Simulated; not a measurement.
Field gradients at the nuclei in Zn3SnS4

The cell is a COD entry, relaxed with PBE at fixed cell and then changed (all 2 Zn of one site replaced by Sn, ions relaxed).

Space group P6_3mc (No. 186); a = 3.8200, c = 24.9600 Å, γ = 120.00°.

```csv
site,Wyckoff,site symmetry,x,y,z
Zn1,2a,3m.,0.0000,0.0000,0.9972
Zn3,2b,3m.,0.3333,0.6667,0.1077
Zn5,2b,3m.,0.3333,0.6667,0.3860
Sn,2b,3m.,0.3333,0.6667,0.7547
S9,2a,3m.,0.0000,0.0000,0.0885
S11,2b,3m.,0.3333,0.6667,0.1984
S13,2b,3m.,0.3333,0.6667,0.4769
S15,2b,3m.,0.3333,0.6667,0.8659
```

One atom of each set is listed.

The numbers come from a DFT calculation (PBE, plane waves and PAW (field gradients read without the response of the frozen cores, which leaves them typically 4 to 6 % off), scalar-relativistic, 420 eV cutoff, Γ-centred 8×8×2 k-points, Fermi–Dirac smearing 0.02 eV).

C_Q = eQV_zz/h, which is 24.18 MHz for Q = 1 b and V_zz = 10²¹ V/m²; η = (V_xx − V_yy)/V_zz.

⁶⁷Zn: I = 5/2, Q = 122.0 mb; 33S: I = 3/2, Q = -69.40 mb. Q values from Pyykkö, Mol. Phys. 116, 1328 (2018).

Problem. Give the quadrupolar parameters of the distinct sites.

Solution. 

```
site  atoms                          first shell  V_zz (10²¹ V/m²)     η  C_Q (MHz)
 Zn1      2                   4 S at 2.26–2.28 Å              1.39  0.00       4.09
 Zn3      2                        4 S at 2.26 Å              2.92  0.00       8.60
 Zn5      2                   4 S at 2.26–2.27 Å              0.89  0.00       2.62
  Sn      2                   4 S at 2.62–2.78 Å             -9.35  0.00          –
  S9      2                  4 Zn at 2.26–2.28 Å             -4.53  0.00       7.61
 S11      2       1 Zn at 2.26 Å, 3 Sn at 2.62 Å              0.42  0.00     -0.709
 S13      2                  4 Zn at 2.26–2.27 Å             -3.91  0.00       6.57
 S15      2  3 Zn at 2.26 Å; also 1 Sn at 2.78 Å             -9.03  0.00       15.1
```

An axis of threefold or higher order runs through Zn1, Zn3, Zn5, Sn, S9 and S11 and others, so V_zz lies along it and η is zero.

Sn has no stable isotope with a ground-state quadrupole moment in the table, so no C_Q is given.

The substituted crystal keeps its parent's cell, where the PBE pressure is 12 GPa (principal stresses up to 17 GPa in size), so with PBE the cell would grow if it were relaxed. Without spin–orbit coupling (the program notes it for Sn) the gradients can shift by some per cent, and by up to a factor of two, as the program warns. With a gap of 0.5 eV on this mesh, small gradients can still move by 0.1 × 10²¹ V/m² or more as the k-mesh gets denser.

The relaxation (8 steps) took 3.2 min of wall time (3 min of CPU time) and 0.95 GiB at its peak, on 1 thread of Intel Xeon 6975P-C (Granite Rapids) (x86_64; 16 cores open to the job, memory cap 3.0 GiB, no GPU), a shared host with a load of 0.1 a core.
